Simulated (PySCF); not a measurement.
A molecule has these computed properties:

highest occupied level (r2SCAN/def2-TZVP, PySCF; gas phase, geometry B3LYP-D3(BJ)/def2-SVP): -7.28 eV
dipole moment (r2SCAN/def2-TZVP, PySCF; gas phase, geometry B3LYP-D3(BJ)/def2-SVP): 3.19 D
dipole moment (PBE/def2-TZVP, PySCF; gas phase, geometry B3LYP-D3(BJ)/def2-SVP): 3.09 D
mean static polarisability (r2SCAN/def2-TZVP, PySCF; gas phase, geometry B3LYP-D3(BJ)/def2-SVP): 64.0 bohr³
orbital gap (PBE/def2-TZVP, PySCF; gas phase, geometry B3LYP-D3(BJ)/def2-SVP): 6.07 eV
highest occupied level (PBE/def2-TZVP, PySCF; gas phase, geometry B3LYP-D3(BJ)/def2-SVP): -7.00 eV
mean static polarisability (PBE/def2-TZVP, PySCF; gas phase, geometry B3LYP-D3(BJ)/def2-SVP): 65.7 bohr³
orbital gap (r2SCAN/def2-TZVP, PySCF; gas phase, geometry B3LYP-D3(BJ)/def2-SVP): 6.72 eV

Task: To which candidate do these values belong?
A) CClF3 (SMILES FC(F)(F)Cl)
B) CH4BClF2O (SMILES CO.FB(F)Cl)
C) C2H7FSn (SMILES [CH3][SnH]([CH3])[F])
D) C5H4F2O (SMILES O=C1/C(=C/F)C[C@H]1F)

Result: C, C2H7FSn (SMILES [CH3][SnH]([CH3])[F]). The others differ: CH4BClF2O (SMILES CO.FB(F)Cl) has dipole moment 5.42 D (PBE/def2-TZVP, PySCF) and mean static polarisability 46.7 bohr³ (PBE/def2-TZVP, PySCF); C5H4F2O (SMILES O=C1/C(=C/F)C[C@H]1F) has orbital gap 2.86 eV (PBE/def2-TZVP, PySCF; gas phase, geometry PBE0-D3(BJ)/def2-SVP) and highest occupied level -6.04 eV (PBE/def2-TZVP, PySCF; gas phase, geometry PBE0-D3(BJ)/def2-SVP); CClF3 (SMILES FC(F)(F)Cl) has dipole moment 0.21 D (PBE/def2-TZVP, PySCF) and mean static polarisability 27.8 bohr³ (PBE/def2-TZVP, PySCF).
